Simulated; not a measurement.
CsHg: start and end of a relaxation

The cell of CsHg is invented: random cell by space group and Wyckoff sites (Cmmm, No. 65). Its size is a rough estimate.

start.cif

```cif
data_structure
_symmetry_space_group_name_H-M 'P 1'
_symmetry_Int_Tables_number 1
_cell_length_a 5.4297
_cell_length_b 5.4297
_cell_length_c 4.2535
_cell_angle_alpha 90.000
_cell_angle_beta 90.000
_cell_angle_gamma 119.824
_cell_volume 108.79
loop_
_atom_site_label
_atom_site_type_symbol
_atom_site_fract_x
_atom_site_fract_y
_atom_site_fract_z
_atom_site_occupancy
Cs1 Cs 0.50000 0.50000 0.00000 1
Hg1 Hg 0.00000 0.00000 0.50000 1
```

Theory: DFT PBE, scalar-relativistic, plane waves, PAW. Cutoff 420 eV, Gaussian smearing, Γ-centred meshes. Cell and atoms relax first on a coarse mesh and then on a finer one. In between, the cell is made exact in the group found at 0.06 Å. In metals the finer mesh still leaves noise of several meV/atom or more. The steps can't lower the symmetry of their start. No spin polarisation.

end.cif

```cif
data_structure
_symmetry_space_group_name_H-M 'P 1'
_symmetry_Int_Tables_number 1
_cell_length_a 4.6570
_cell_length_b 4.6570
_cell_length_c 4.6570
_cell_angle_alpha 90.000
_cell_angle_beta 90.000
_cell_angle_gamma 90.000
_cell_volume 101.00
loop_
_atom_site_label
_atom_site_type_symbol
_atom_site_fract_x
_atom_site_fract_y
_atom_site_fract_z
_atom_site_occupancy
Cs1 Cs 0.50000 0.50000 0.50000 1
Hg1 Hg 0.00000 0.00000 0.00000 1
```

The symmetry goes from Cmmm (No. 65) to Pm-3m (No. 221). The end has the caesium chloride type. The volume per atom shrinks by 7.2 %, from 54.4 to 50.5 Å³. The shortest distance goes from 3.45 Å (Cs–Hg) to 4.03 Å (Cs–Hg). The energy falls by about 0.22 eV/atom (the start's value is from the coarse mesh). The end is written in a standard setting, so origin, axes and order of atoms can differ from the start's.

* Volume per atom: 50.50 Å³
* Density: 5.48 g/cm³
* Formation energy: −0.20 eV/atom
* Gap on the 12×12×12 mesh of the 2-atom cell: 0 eV (a metal)

Energies over the elements count from the elements' standard structures at the same level, with no fitted energy shifts. The references include crystalline Hg. Whether it is stable depends on the other phases of the system, which aren't compared here.

The last run used Gaussian smearing of 0.10 eV. The end has Cmmm (No. 65) at a tolerance of 0.01 Å; the cell shown is made exact in the group found at 0.05 Å. These runs have no spin–orbit coupling, which can matter for Hg. The cell is a metal run without spin; a magnetic state may lie lower. Symmetry constrained the relaxation, so the result can be a saddle point. In all, the 3 runs took 2.4 min on 1 thread of Arm Neoverse V1, on a shared host.
